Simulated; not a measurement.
# Trial inputs on CdBr2

All trials start from this input:

```yaml
crystal:
  lattice:
    - [1.9749999253, 1.1402667385, 6.22333]
    - [-1.9749999253, 1.1402667385, 6.22333]
    - [0.0, -2.2805334771, 6.22333]
  atoms:
    - { symbol: Cd, position: [0.0, 0.0, 0.0] }
    - { symbol: Br, position: [0.25, 0.25, 0.25] }
    - { symbol: Br, position: [0.75, 0.75, 0.75] }
basis:
  ecutwfc: 420
kpoints:
  mp_grid: { grid: [6, 6, 6] }
hamiltonian:
  xc: pbe
scf:
  occupations: { method: gaussian, width: 0.1 }
output:
  forces: true
  stress: true
  eigenvalues: true
```

Command:

```bash
dft run input.yaml --threads 1 --pin off --max-ram 1331MiB --backend cpu --events-out ev --progress --plain --runs-dir out
```

The run converges in 6 SCF iterations on 32 irreducible k-points: pressure 3.41 GPa, largest force 0.228 eV/Å, gap on the sampled k-points 2.87 eV.

Settings here are deliberately varied, not converged. Each trial's input is given as a difference from the reference's; energies are extrapolated to zero smearing where there is one, and pressure is positive in compression. Charged cells sit in a uniform background, and their pressures hang on that convention.

Trial 1:

```diff
 crystal:
+  symmetry: { tolerance: 0.001 }
 basis:
+  ecutrho_ratio: 8
 kpoints:
-  mp_grid: { grid: [6, 6, 6] }
+  mp_grid: { grid: [3, 3, 3] }
 hamiltonian:
+  hubbard: { sites: [{ species: Cd, l: d, u_eff: 4.5 }] }
 scf:
+  convergence: { dr2_threshold: "1e-8 eV" }
```

What happens?

The run converges in 8 SCF iterations on 6 irreducible k-points: pressure 3.97 GPa, largest force 0.254 eV/Å, gap on the sampled k-points 2.99 eV. It warns that the SCF threshold is loose for the stress. Under a U the state reached may not be the lowest.

Trial 2:

```diff
-basis:
-  ecutwfc: 420
+basis: {}
 kpoints:
-  mp_grid: { grid: [6, 6, 6] }
+  mp_grid: { kspacing: 0.81 }
 hamiltonian:
-  xc: pbe
+  xc: rpbe
+  pseudopotentials: { kind: nc }
 scf:
+  lower_state_search: standard
```

How does this run end?

The run converges in 8 SCF iterations on 6 irreducible k-points: at 1071 eV, the cutoff that these potentials take when none is typed, pressure 5.90 GPa, largest force 0.332 eV/Å, gap on the sampled k-points 3.12 eV. 

Trial 3 (volume scaled):

```diff
 crystal:
   lattice:
-    - [1.9749999253, 1.1402667385, 6.22333]
-    - [-1.9749999253, 1.1402667385, 6.22333]
-    - [0.0, -2.2805334771, 6.22333]
+    - [2.0449125634, 1.1806308189, 6.4436284479]
+    - [-2.0449125634, 1.1806308189, 6.4436284479]
+    - [0.0, -2.3612616379, 6.4436284479]
 basis:
+  ecutrho_ratio: 4
+  xc_grid: 2
 kpoints:
-  mp_grid: { grid: [6, 6, 6] }
+  mp_grid: { grid: [3, 3, 3] }
 hamiltonian:
-  xc: pbe
+  xc: lda
 scf:
-  occupations: { method: gaussian, width: 0.1 }
+  occupations: { method: methfessel_paxton, width: 0.21 }
+  mixing: { algorithm: msr1, ndim: 20 }
+  initial_density: { chi_scale: 0, normalization: atom }
+  max_iter: 63
```

What happens?

The run converges in 7 SCF iterations on 6 irreducible k-points: pressure -4.56 GPa, largest force 0.701 eV/Å, gap on the sampled k-points 2.29 eV.

Trial 4:

```diff
 basis:
-  ecutwfc: 420
+  ecutwfc: "30 Ry"
 kpoints:
-  mp_grid: { grid: [6, 6, 6] }
+  mp_grid: { grid: [3, 3, 3] }
 hamiltonian:
-  xc: pbe
+  xc: pbesol
 scf:
+  max_iter: 80
+  convergence: { dr2_threshold: "1e-4 eV" }
```

How does this run end?

The run converges in 6 SCF iterations on 6 irreducible k-points: pressure 1.10 GPa, largest force 0.008 eV/Å, gap on the sampled k-points 2.79 eV. It warns that the cutoff lies under the recommended one, 420 eV for these potentials; that the SCF threshold is loose for the forces; that the SCF threshold is loose for the stress.

Trial 5 (one atom moved):

```diff
 crystal:
   atoms:
-    - { symbol: Cd, position: [0.0, 0.0, 0.0] }
+    - { symbol: Cd, position: [0.0026780946, 0.0026780946, 0.0026780946] }
 scf:
-  occupations: { method: gaussian, width: 0.1 }
+  occupations: { method: methfessel_paxton, width: 0 }
+  max_iter: 85
```

What happens?

The run converges in 6 SCF iterations on 32 irreducible k-points: energy 2.80 meV per atom above the reference, pressure 3.45 GPa, largest force 0.400 eV/Å, gap on the sampled k-points 2.86 eV.

Trial 6 (volume scaled):

```diff
 crystal:
   lattice:
-    - [1.9749999253, 1.1402667385, 6.22333]
-    - [-1.9749999253, 1.1402667385, 6.22333]
-    - [0.0, -2.2805334771, 6.22333]
+    - [1.9730229471, 1.1391253296, 6.2171004363]
+    - [-1.9730229471, 1.1391253296, 6.2171004363]
+    - [0.0, -2.2782506593, 6.2171004363]
 basis:
-  ecutwfc: 420
+  ecutwfc: 340
 scf:
-  occupations: { method: gaussian, width: 0.1 }
+  occupations: { method: fixed }
 output:
+  dos: {}
```

What happens?

The run converges in 6 SCF iterations on 32 irreducible k-points: energy 5.78 meV per atom above the reference, pressure 3.58 GPa, largest force 0.249 eV/Å, gap on the sampled k-points 2.89 eV. It warns that the cutoff lies under the recommended one, 420 eV for these potentials.

Trial 7:

```diff
 basis:
-  ecutwfc: 420
+  ecutwfc: "18 Ha"
+  ecutrho_ratio: 4
 kpoints:
-  mp_grid: { grid: [6, 6, 6] }
+  mp_grid: { grid: [3, 3, 3], shift: [0.25, 0.25, 0.25] }
 scf:
+  eigensolver: { mixed_precision: false }
+  max_iter: 75
```

How does this run end?

The run converges in 6 SCF iterations on 10 irreducible k-points: energy 26.4 meV per atom above the reference, pressure 3.85 GPa, largest force 0.235 eV/Å, gap on the sampled k-points 3.02 eV.

Trial 8:

```diff
 basis:
-  ecutwfc: 420
+  ecutwfc: "10 Ha"
 hamiltonian:
+  hubbard: { sites: [{ species: Cd, l: d, u_eff: 1.0 }] }
 scf:
+  max_iter: 30
+  convergence: { dr2_threshold: "1e-4 eV" }
+magnetization:
+  spin_polarized: true
+  initial_magnetization: 2.0
+  spin_locking: { lock_magnetization: hard }
```

How does this run end?

The run converges in 8 SCF iterations on 32 irreducible k-points: pressure 11.08 GPa, largest force 1.727 eV/Å, cell moment 2.00 μB. It warns that the cutoff lies under the recommended one, 420 eV for these potentials; that the count of filled bands differs between k-points; that the SCF threshold is loose for the forces; that the SCF threshold is loose for the stress.

Trial 9:

```diff
+total_charge: -1
 kpoints:
-  mp_grid: { grid: [6, 6, 6] }
+  mp_grid: { grid: [3, 2, 3] }
```

How does this run end?

The run converges in 10 SCF iterations on 8 irreducible k-points: pressure 11.63 GPa (with the neutralising background of the charged cell), largest force 1.646 eV/Å, no gap. It warns that the mesh lowers the symmetry.

Wall time of the runs with 3 atoms in the input: LDA single point, 1 s; PBEsol single point, 1.1 s; PBE single point (5 runs), 1.4 to 3.8 s each; RPBE single point, 2.7 s; PBE+U single point (2 runs), 2.3 to 4.5 s each. They ran on one thread (processor not recorded). This isn't a like-for-like benchmark. The program was a development build.
